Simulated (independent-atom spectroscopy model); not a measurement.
Calculated: specular X-ray reflectivity by Parratt recursion with Névot-Croce roughness and Henke factors; no beam divergence or background; θ is the grazing angle of incidence, not 2θ. Photon energy 10000 eV (λ = 1.2398 Å).

Q: A film of Pt lies on InP (density 4.81 g/cm³, roughness 0.98 nm). What thickness, density and surface roughness give this curve?

(θ (°), log₁₀ R): (0.070, -0.01), (0.090, -0.01), (0.110, -0.02), (0.130, -0.02), (0.150, -0.03), (0.170, -0.03), (0.190, -0.03), (0.210, -0.04), (0.230, -0.04), (0.250, -0.05), (0.270, -0.06), (0.290, -0.06), (0.310, -0.07), (0.330, -0.08), (0.350, -0.10), (0.370, -0.11), (0.390, -0.14), (0.410, -0.20), (0.430, -0.34), (0.450, -0.60), (0.470, -0.81), (0.490, -1.13), (0.510, -1.05), (0.530, -1.35), (0.550, -1.68), (0.570, -1.45), (0.590, -1.55), (0.610, -2.04), (0.630, -2.10), (0.650, -1.84), (0.670, -1.94), (0.690, -2.42), (0.710, -2.63), (0.730, -2.28), (0.750, -2.26), (0.770, -2.58), (0.790, -3.14), (0.810, -2.87), (0.830, -2.63), (0.850, -2.73)

A: The curve was made with thickness 32.1 nm, density 18.54 g/cm³ and roughness 0.93 nm. In a fit the fringe spacing fixes the thickness, the fringe contrast, and the critical angle where the film's is the higher one, the density, and the decay at high angle the roughness.
